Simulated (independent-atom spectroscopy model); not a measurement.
Simulated ion backscattering from a thin film (Rutherford cross sections with L'Ecuyer screening, mean atomic weights, no energy loss or resonances); ideal resolution, and atoms about as light as the ion give no peak. Conditions: 2 MeV ⁴He ions, scattering angle 120°.

Task: Which composition gives this spectrum?

```tsv
energy (keV)	relative intensity
1277	9.6
1629	67.8
1837	100.0
```

In this model the signal per atom, relative to the largest, is 0.0479 for the peak at 1277, 0.226 for the peak at 1629, 1.00 for the peak at 1837.

A. PrAl₃Ni₂
B. PrAl₄Ni
C. PrAl₂Ni₃
D. Pr₂AlNi₂

Result: C. Assignments: 1277 Al, 1629 Ni, 1837 Pr. Intensity over signal per atom gives Al 9.6/0.0479 ≈ 200, Ni 67.8/0.226 ≈ 300, Pr 100.0/1.00 ≈ 100, in the ratio 2 : 3 : 1.
